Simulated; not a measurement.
RaHg3 (AuCu3-type structure)

Level of theory: DFT, PBEsol, scalar-relativistic, no spin polarisation; plane waves to 600 eV with PAW datasets, 6×6×6 k-mesh, Gaussian smearing of 0.05 eV; PAW files: the program's generated set soft_2.

```cif
data_structure
_symmetry_space_group_name_H-M 'P 1'
_symmetry_Int_Tables_number 1
_cell_length_a 4.9859
_cell_length_b 4.9859
_cell_length_c 4.9859
_cell_angle_alpha 90.000
_cell_angle_beta 90.000
_cell_angle_gamma 90.000
_cell_volume 123.95
loop_
_atom_site_label
_atom_site_type_symbol
_atom_site_fract_x
_atom_site_fract_y
_atom_site_fract_z
_atom_site_occupancy
Ra1 Ra 0.00000 0.00000 0.00000 1
Hg1 Hg 0.00000 0.50000 0.50000 1
Hg2 Hg 0.50000 0.50000 0.00000 1
Hg3 Hg 0.50000 0.00000 0.50000 1
```

The cell came from substitution into a structure type; no database entry of this phase was matched, which doesn't show that none exists.

The cell above was scaled in volume, its shape and atoms being fixed by the lattice's symmetry. Energies are counted from the cell above.

```
V (Å³/atom)  ΔE (meV/atom)  P from the stress (GPa)
     29.748           5.08                     1.36
     30.367           1.22                     0.64
     30.987           0.00                     0.01
     31.607           1.10                    -0.53
     32.226           4.18                    -1.01
```

Question: Do the energies and the pressures agree? Compare −ΔE/ΔV between neighbouring points (1 meV/Å³ = 0.1602 GPa) with the mean of their pressures.

Answer: 
```json
{"interval (Å³/atom)": "29.75 to 30.37", "−ΔE/ΔV (GPa)": "1.0", "mean P (GPa)": "1.0"}
{"interval (Å³/atom)": "30.37 to 30.99", "−ΔE/ΔV (GPa)": "0.3", "mean P (GPa)": "0.3"}
{"interval (Å³/atom)": "30.99 to 31.61", "−ΔE/ΔV (GPa)": "-0.3", "mean P (GPa)": "-0.3"}
{"interval (Å³/atom)": "31.61 to 32.23", "−ΔE/ΔV (GPa)": "-0.8", "mean P (GPa)": "-0.8"}
```
They differ by 0.02 GPa at most.

Question: What do the two routes give for V0, B0 and B0′?

Answer: A third-order Birch–Murnaghan fit of the energies: V0 = 30.99 Å³/atom, B0 = 30 GPa, B0′ = 6.3. A polynomial of P in ln V, with B = −dP/d ln V at P = 0: V0 = 31.00 Å³/atom, B0 = 29 GPa, B0′ = 5.9.

B0·V0 = 29.7 GPa × 30.99 Å³ = 5.75 eV/atom sets the scale: near the minimum ΔE ≈ ½ B0 V0 x², with x = V/V0 − 1, and a pressure of 0.30 GPa squeezes the volume by about 1 %. At the ends of the curve: x = −4.0 % predicts 4.6 meV/atom and the run gives 5.1; x = +4.0 % predicts 4.6 meV/atom and the run gives 4.2. The lopsidedness is anharmonic: atoms resist being pushed together more than being pulled apart.

For elements this heavy, spin–orbit coupling would shift levels and gaps; it isn't included here. The run is a metal.

Timing: 5 of the runs behind this (PBEsol single point; inputs of 4 atoms) needed 4.9 to 22 s of wall time each (median 5.5 s), on 4 threads (processor not recorded). The program was a development build.
